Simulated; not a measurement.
Consider the following.

V2GeC:
```xyz
8
Lattice="3.0020 0.0000 0.0000 -1.5010 2.5998 0.0000 0.0000 0.0000 12.0246" Properties=species:S:1:pos:R:3 pbc="T T T"
V      1.5010     0.8666     7.0787
V      0.0000     1.7332     4.9459
V      0.0000     1.7332     1.0664
V      1.5010     0.8666    10.9582
Ge     1.5010     0.8666     3.0062
Ge     0.0000     1.7332     9.0185
C      0.0000     0.0000     6.0123
C      0.0000     0.0000     0.0000
```

This is the r²SCAN-relaxed structure. Cartesian axes are those of the cell as given.

**Question.** All from r²SCAN (plane waves, PAW), unless another level is named. Predict the highest zone-centre frequency.

**Answer.** 665 cm⁻¹.

**Question.** Next, the Young's modulus?

**Answer.** 279 GPa.

**Question.** Give the elastic constants (relaxed ions, GPa).

**Answer.** C11 = 306, C12 = 128, C13 = 151, C33 = 309, C44 = 165.

Space group P6_3/mmc. The first step of the workflow began from a Materials Project structure, measured or hypothetical; the Crystallography Open Database copy checked does not list it. Its standing as an ambient phase is unchecked. The cell was relaxed with r²SCAN under the symmetry of its start; of distortions, only those at the zone centre were tested. The run is not spin-polarised. As this level gives no gap, shear constants depend on the k-mesh and smearing (Fermi–Dirac, 0.1 eV here). As this level gives no gap, phonon frequencies hold no LO–TO term and depend on the k-mesh and smearing (Fermi–Dirac, 0.1 eV here). On the denser mesh and wider smearing of the elastic run this cell carries a stress of 0.5 GPa.

Potentials: the later of the program's two PAW sets.
